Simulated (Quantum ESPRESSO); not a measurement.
```
LaSc3B4O12
1.0
    4.91668     2.83865     2.64448
   -4.91668     2.83865     2.64448
    0.00000    -5.67729     2.64448
La Sc B O
1 3 4 12
Cartesian
  0.00000   0.00000   3.96672
 -2.21865  -3.84282   3.96672
  4.43730   0.00000   3.96672
 -2.21865   3.84282   3.96672
  0.00000   0.00000   0.00000
  2.20892  -1.85134   2.64448
  0.49885   2.83865   2.64448
 -2.70776  -0.98731   2.64448
  4.22734   1.64467   2.64448
 -3.53799   2.83865   2.64448
 -0.68934  -4.48332   2.64448
 -0.87846   2.83865   2.64448
 -2.01911  -2.18009   2.64448
  2.89757  -0.65855   2.64448
  1.14701   1.63838   2.52204
 -1.99239   0.17415   2.52204
  0.84537  -1.81253   2.52204
  0.84537   1.81253   5.41141
  1.14701  -1.63838   5.41141
 -1.99239  -0.17415   5.41141
```
The geometry is a computed Materials Project entry, not a measured one. It is LaSc3(BO3)4 in R32; whether this form has been observed was not checked. Stability against distortions was not tested. Forces on the atoms reach 0.28 eV/Å at this level. The run has no spin polarisation.

A lattice sum over point charges, one formal value an element (La +3, Sc +3, B +3, O -2), with no Sternheimer factor, costs far less than a self-consistent run. Taken along the main axis of each site's self-consistent tensor, it gives:

```csv
site,"V along that axis, point charges (a.u.)"
La (atom 1),-0.006
"Sc (atoms 2, 3, 4)",-0.018
B1 (atom 5),0.308
"B2 (atoms 6, 7, 8)",0.307
"O1 (atoms 9, 10, 11)",-0.185
```

How do the values of PBE PAW (JTH datasets; density from pw.x of a modified build of Quantum ESPRESSO, gradients reconstructed from it by a script) compare?


| site | Vzz, PAW (a.u.) | PAW over point charges |
|---|---|---|
| La | -0.793 | 130 |
| Sc | -0.170 | 9.2 |
| B1 | 0.343 | 1.1 |
| B2 | 0.336 | 1.1 |
| O1 | -0.638 | 3.4 |
  Cores are frozen. Against all-electron runs on small test molecules, this scheme's |Vzz| missed by −11 % on Sc, +19 % on B, −2 to +6 % on O. La had no test against all-electron runs. Spin–orbit coupling is left out, a limit on La. Where η passes 0.9 the sign of Vzz means little.
